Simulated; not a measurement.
Starting cell, ZrSe2 (CdI2 type):

```
ZrSe2
1.0
    3.78852     0.00000     0.00000
   -1.89426     3.28095     0.00000
    0.00000     0.00000     6.18210
Zr Se
1 2
Cartesian
  0.00000   0.00000   0.00000
  0.00000   2.18730   1.56849
  1.89426   1.09365   4.61361
```

In each cell atom 2 (Se, nearest neighbour Zr at 2.692 Å; its periodic images, 3.8 Å or more away, move with it) moves by s·(0.707, 0.707, 0.000) (along Cartesian [110]), the rest being held.

These are r2SCAN+rVV10 (plane waves to 500 eV, PAW, scalar-relativistic) values and carry that method's errors. k mesh 8×8×5 (Γ-centred), Fermi-Dirac smearing 0.05 eV. E stands for the smeared free energy. ZrSe2 is run without spin polarisation. ZrSe2 was relaxed with its symmetry unable to fall. ΔE is measured from the undisplaced structure.

```json
[
 {"s (Å)": "-0.540", "ΔE (meV/cell)": "withheld"},
 {"s (Å)": "-0.432", "ΔE (meV/cell)": "300"},
 {"s (Å)": "-0.324", "ΔE (meV/cell)": "176"},
 {"s (Å)": "-0.216", "ΔE (meV/cell)": "82"},
 {"s (Å)": "-0.108", "ΔE (meV/cell)": "21"},
 {"s (Å)": "0.000", "ΔE (meV/cell)": "0"},
 {"s (Å)": "0.108", "ΔE (meV/cell)": "24"},
 {"s (Å)": "0.216", "ΔE (meV/cell)": "103"},
 {"s (Å)": "0.324", "ΔE (meV/cell)": "248"},
 {"s (Å)": "0.432", "ΔE (meV/cell)": "474"},
 {"s (Å)": "0.540", "ΔE (meV/cell)": "797"}
]
```

Question: Fit a polynomial form (powers 2, 3, 4) to the given rows and predict ΔE at s = -0.540.

Answer: Least squares on the 10 given rows: ΔE = (1943)·s² + (1078)·s³ + (712.6)·s⁴, in meV/cell with s in Å; root-mean-square residual 0.4 meV/cell. At -0.540 the fit gives 457 meV/cell; the calculation gives 450 meV/cell, so the extrapolation is off by 7 (+1.6 %). The quadratic term alone would give 567 meV/cell.

(A displaced cell: forces are minus the slopes of the energy, force constants its curvatures, and phonons follow from these.)
